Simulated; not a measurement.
# A decomposition energy, worked out: LaTi2P3

Theory: DFT PBE, scalar-relativistic, plane waves, PAW. Settings: cutoff 420 eV, Γ-centred meshes spaced at most about 0.3 Å⁻¹, and about 0.25 Å⁻¹ or finer for metals (2π included), Gaussian smearing. No spin polarisation.

Formation energies are uncorrected and refer to the elements' standard structures at the same level. The references include black phosphorus.

All energies are static (0 K, no zero-point motion). The reference form of P is held partly by dispersion forces, which this level lacks.

A trial structure of LaTi2P3 (reached from: YSi2Rh3 type (P6/mmm); relaxed: space group P6/mmm (No. 191), a = 6.176 Å, c = 3.433 Å) has a formation energy of -0.819 eV/atom. At its composition the lowest mixture among the elements and 10 reference phases computed alike (others may be missing) consists of these:

```json
{"phase": "LaP (Fm-3m)", "source": "Materials Project", "ΔE_f (eV/atom)": "-1.595"}
{"phase": "TiP (P6_3/mmc)", "source": "Materials Project", "ΔE_f (eV/atom)": "-1.218"}
```

Question: Write the balanced decomposition and find its energy per atom, per formula unit and per mole of formula units.

Answer: Balancing La, Ti and P gives LaTi2P3 → LaP + 2 TiP. The left side holds 6 atoms, and the products take 2/6 (LaP) and 4/6 (TiP) of them. The mixture therefore lies at 2/6 × (-1.595) + 4/6 × (-1.218) = -1.344 eV/atom. The reaction energy is -1.344 − (-0.819) = -0.525 eV/atom. Times 6 atoms that is -3.150 eV per LaTi2P3, and times 96.485 it is -304 kJ per mole of LaTi2P3. Decomposition is downhill, so the trial structure is unstable against this mixture.
